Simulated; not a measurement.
## Vacancy hop by nudged elastic band: SnAu5

Input:

```yaml
crystal:
  lattice:
    - [5.10859863, 8.84835238, 2.77e-06]
    - [-5.10859863, 8.84835238, 2.77e-06]
    - [-2.55429931, 1.4747239, 4.79324546]
  atoms:
    - { symbol: Au, position: [0.33316122, 0.33376423, -6.818e-05] }
    - { symbol: Au, position: [0.16540354, 0.16973741, 0.99346986] }
    - { symbol: Sn, position: [-0.00117205, 0.00058872, -0.00426662] }
    - { symbol: Au, position: [0.25271731, 0.33860694, 0.49564178] }
    - { symbol: Au, position: [0.41208446, 0.5040218, 0.49774369] }
    - { symbol: Au, position: [0.08704627, 0.16248271, 0.50093027] }
    - { symbol: Au, position: [0.33268052, 0.83225647, 0.00518489] }
    - { symbol: Au, position: [0.16345102, 0.67556001, 0.98144319] }
    - { symbol: Sn, position: [0.00013499, 0.49809256, 0.0081] }
    - { symbol: Au, position: [0.24513096, 0.84038205, 0.49305256] }
    - { symbol: Au, position: [0.41308798, 0.99938252, 0.50584049] }
    - { symbol: Au, position: [0.09070025, 0.66246187, 0.49757958] }
    - { symbol: Au, position: [0.83376969, 0.33445987, 0.00269683] }
    - { symbol: Au, position: [0.66926511, 0.17024245, 0.98608976] }
    - { symbol: Sn, position: [0.50019163, -0.00341927, 0.00549784] }
    - { symbol: Au, position: [0.75010355, 0.33665978, 0.5006193] }
    - { symbol: Au, position: [0.9123504, 0.50187782, 0.49633231] }
    - { symbol: Au, position: [0.58584177, 0.16563381, 0.4950379] }
    - { symbol: Au, position: [0.83540489, 0.83195519, 0.01106125] }
    - { symbol: Au, position: [0.66760149, 0.66701358, 0.9994255] }
    - { symbol: Sn, position: [0.49780835, 0.5003919, 0.00476751] }
    - { symbol: Au, position: [0.91168294, 0.99969875, 0.50445168] }
    - { symbol: Au, position: [0.5898143, 0.65899681, 0.50272228] }
kpoints:
  mp_grid: { grid: [2, 2, 3] }
magnetization:
  spin_polarized: false
scf:
  occupations: { method: gaussian, width: 0.1 }
hamiltonian:
  pseudopotentials: { kind: paw }
  xc: pbe
basis:
  ecutwfc: 420
neb:
  images: 3
  relax_end_points: true
  climbing: true
  f_tol: 0.1
  max_iterations: 40
  order_check: false
  final_atoms:
    - { symbol: Au, position: [0.33316122, 0.33376423, -6.818e-05] }
    - { symbol: Au, position: [0.16540354, 0.16973741, 0.99346986] }
    - { symbol: Sn, position: [-0.00117205, 0.00058872, -0.00426662] }
    - { symbol: Au, position: [0.25271731, 0.33860694, 0.49564178] }
    - { symbol: Au, position: [0.41208446, 0.5040218, 0.49774369] }
    - { symbol: Au, position: [0.08704627, 0.16248271, 0.50093027] }
    - { symbol: Au, position: [0.33268052, 0.83225647, 0.00518489] }
    - { symbol: Au, position: [0.16345102, 0.67556001, 0.98144319] }
    - { symbol: Sn, position: [0.00013499, 0.49809256, 0.0081] }
    - { symbol: Au, position: [0.24513096, 0.84038205, 0.49305256] }
    - { symbol: Au, position: [0.41308798, 0.99938252, 0.50584049] }
    - { symbol: Au, position: [0.09070025, 0.66246187, 0.49757958] }
    - { symbol: Au, position: [0.83376969, 0.33445987, 0.00269683] }
    - { symbol: Au, position: [0.66926511, 0.17024245, 0.98608976] }
    - { symbol: Sn, position: [0.50019163, -0.00341927, 0.00549784] }
    - { symbol: Au, position: [0.75010355, 0.33665978, 0.5006193] }
    - { symbol: Au, position: [0.9123504, 0.50187782, 0.49633231] }
    - { symbol: Au, position: [0.75201642, -0.16146243, 0.4950464] }
    - { symbol: Au, position: [0.83540489, 0.83195519, 0.01106125] }
    - { symbol: Au, position: [0.66760149, 0.66701358, 0.9994255] }
    - { symbol: Sn, position: [0.49780835, 0.5003919, 0.00476751] }
    - { symbol: Au, position: [0.91168294, 0.99969875, 0.50445168] }
    - { symbol: Au, position: [0.5898143, 0.65899681, 0.50272228] }
```

The command:

```bash
dft run input.yaml --threads 4 --pin off --max-ram 8192MiB --backend cpu --events-out ev --progress --plain --runs-dir out
```

Origin of the cell: a database entry, scaled a little.

The cell is 2×2×1 cells of SnAu5 with one Au taken out; atom 18 (Au) hops into the empty site, 2.89 Å away before the end points are relaxed. All atoms were shaken by about 0.02 Å first.

Output (shortened):

```
Warning: neb: disabling space-group detection — the band's intermediate images generally break the endpoint symmetry, so no spatial operation reduces the k-mesh or symmetrises the density, ex […]
Pseudopotentials: kind: paw
Pseudopotential: Au, paw, valence charge 19, recommended cutoff 420 eV (normal), Au.paw
Pseudopotential: Sn, paw, valence charge 14, recommended cutoff 420 eV (normal), Sn.paw
Functional definition: PBE
  exchange = pbe_x(kappa = kappa, mu = beta*pi^2/3)
  correlation = pbe_c(beta = beta)
parallel-image band execution: 3 concurrent image workers
NEB image 0
Crystal: 23 atoms, lattice volume = 433.335 Å³
Basis set: ecut = 420 eV, 8467 PW (Γ), exchange–correlation on 144×144×80 points (8 copies of the dense FFT grid, shifted against one another)
Bands: 251, of which v1, the nominal top of the filled ones, is band 209 counted from 1 (208 counted from 0)
[… 6 lines left out …]
Initial density: superposition of atomic densities (neutral atoms: chi_scale 0, normalization atom), corrected by the library's trained network
Functional: x = pbe(κ = 0.804, μ = 0.219515), c = pbe(β = 0.066725)
SCF iter   1: F=—  HF=-273934.067714 eV  Δρ=3.47e-3  dr2=6.30e-2  defer=130
SCF iter   2: F=—  HF=-273934.068339 eV  Δρ=1.10e-3  dr2=6.17e-3  defer=164
SCF iter   3: F=—  HF=-273934.067533 eV  Δρ=5.89e-4  dr2=3.34e-3  defer=164
[… 2 lines left out …]
SCF iter   6: F=—  HF=-273934.067442 eV  Δρ=1.89e-5  dr2=4.14e-6  defer=164
SCF iter   7: F=—  HF=-273934.067442 eV  Δρ=7.06e-6  dr2=4.79e-7  defer=164
SCF iter   8: F=-273934.067442 eV  HF=-273934.067442 eV  Δρ=3.00e-6  dr2=7.16e-8
NEB iter   1: max|band force component| = 1.859e0 eV/Å  barrier→ = 0.6809 eV  barrier← = 0.6807 eV  Δτ_max = 0.1997 Å  (44 SCF iters)
NEB iter   2: max|band force component| = 7.265e-1 eV/Å  barrier→ = 0.2393 eV  barrier← = 0.2391 eV  Δτ_max = 0.0670 Å  (24 SCF iters)
NEB iter   3: max|band force component| = 1.341e-1 eV/Å  barrier→ = 0.1525 eV  barrier← = 0.1523 eV  CI = image 2  Δτ_max = 0.0283 Å  (24 SCF iters)
NEB iter   4: max|band force component| = 3.351e-2 eV/Å  barrier→ = 0.1415 eV  barrier← = 0.1413 eV  CI = image 2  Δτ_max = 0.0227 Å  (21 SCF iters)
NEB iter   5: max|band force component| = 3.677e-2 eV/Å  barrier→ = 0.1388 eV  barrier← = 0.1386 eV  CI = image 2  Δτ_max = 0.0000 Å  (6 SCF iters)
--- NEB band (5 images, 5 band iterations, 119 SCF iterations, 98 more in tests of the images' electronic states and relaxations of end points) ---
  forward barrier  = 0.138772 eV
  backward barrier = 0.138567 eV
  lagrangian_above_aufbau_ev (what the smearing adds, to first order; not taken off the barriers): saddle image -0.014627 eV, end points -0.034712 and -0.033458 eV
  climbing image's point = of an order that was not read
  energies are F+E_penalty+E_count in eV, relative to image 0
  image     s (Å)  Δ vs image 0  max|band force component| (eV/Å)
      0    0.0000      0.000000                                 —
      1    0.6772      0.086776                          2.935e-2
  *   2    1.3651      0.138772                          2.575e-2
      3    2.0563      0.086029                          3.677e-2
      4    2.7370      0.000204                                 —
```

The converged band:

```csv
image,path over all atoms (Å),ΔF (eV),Au x,y,z (Å)
0,0.00,0.000,1.02,7.28,2.44
1,0.68,0.087,1.53,6.95,2.41
2,1.37,0.139,2.09,6.57,2.39
3,2.06,0.086,2.69,6.28,2.38
4,2.74,0.000,3.24,5.99,2.35
```

Highest image (2), forces in eV/Å:

```xyz
23
Lattice="5.109 8.848 0.000 -5.109 8.848 0.000 -2.554 1.475 4.793" Properties=species:S:1:pos:R:3:forces:R:3 pbc="T T T" image=2
Au    0.077    5.940    0.156   -0.007    0.001   -0.010
Au   -2.555    4.447    4.707    0.005    0.002   -0.006
Sn    0.004    0.015   -0.003    0.005    0.009    0.001
Au   -1.686    5.882    2.405    0.002   -0.004    0.002
Au   -1.644    8.740    2.405    0.001    0.001    0.005
Au   -1.771    2.953    2.333   -0.004   -0.005    0.003
Au   -2.543   10.339    0.079   -0.001    0.004    0.006
Au   -5.072    8.855    4.806    0.007    0.007   -0.001
Sn   -2.646    4.458   -0.101    0.005   -0.004    0.003
Au   -4.227   10.269    2.454   -0.003   -0.007   -0.003
Au   -4.379   13.069    2.392   -0.007   -0.010    0.001
Au   -4.207    7.352    2.462    0.005    0.003   -0.002
Au    2.534   10.363   -0.020    0.003    0.009    0.001
Au    0.075    8.891    4.629    0.004    0.000   -0.008
Sn    2.612    4.533   -0.003    0.002    0.004    0.000
Au    0.800   10.361    2.324    0.000    0.005    0.003
Au    0.721   13.273    2.381    0.001    0.001   -0.005
Au    2.088    6.574    2.393   -0.015   -0.026    0.000
Au   -0.009   14.839    0.158   -0.002    0.004    0.007
Au   -2.566   13.364    4.630    0.004   -0.005    0.009
Sn    0.067    8.791    0.094   -0.006    0.000   -0.003
Au   -1.666   17.771    2.393    0.007    0.010    0.000
Au   -1.733   11.807    2.382   -0.005    0.000   -0.002
```

Barrier of this path: 0.14 eV forwards, 0.14 eV backwards, after 5 band iterations.

Caveats: no moments, though an odd count or open d shells may carry them; no spin-orbit coupling, though heavy elements are present; the k mesh is coarse if the cell is a metal; a small cell with a neutral vacancy and no spin, whose shape can make like sites unlike; the cell is held at a rescaled volume, and strain moves barriers; the hop was drawn among near neighbours and need not be the easiest path; few images and a loose tolerance, and neither the top nor the ends were tested for their order.

Time: 15 min on 4 threads of Arm Neoverse V1 (shared host), peak memory 4.1 GiB, from the program's own first density.
